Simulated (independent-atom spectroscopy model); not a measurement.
# X-ray fluorescence of LiMn₂P₄O₁₄

Material: LiMn₂P₄O₁₄, density 2.876 g/cm³ (from a DFT-relaxed cell). Calculated with the Sherman equation for a thick sample under monochromatic light: primary fluorescence only, ideal detector. Only a fixed set of main lines is modelled (Kα, Kβ; from Sc Lℓ, Lη, Lα, Lβ1-4,6,15, Lγ1-3; from Gd Mα and Mβ, which are rough), and Siegbahn partners within 80 eV are merged at their weighted mean. Lines under 1 keV or 0.3 % are left out.

Input settings:

```yaml
task: "xrf"
elements: ["Li", "Mn", "P", "O"]
counts: [1, 2, 4, 14]
density: 2.876   # g/cm^3
photon_energy: 22.163   # keV
incidence_angle: 45   # deg
take_off_angle: 45   # deg
```

Conditions: 22.163 keV photons, incidence 45°, take-off 45° from the surface.

```
energy (keV)  assignment  relative intensity  depth (μm)
       2.010     P Kα1,2                0.64         3.3
       5.895    Mn Kα1,2               100.0          29
       6.490    Mn Kβ1,3                17.2          37
```

The depth is the 1/e sampling depth of each line in this geometry.

No peak is listed for Li, O: its lines are not excited, lie outside the range or fall under the cut.
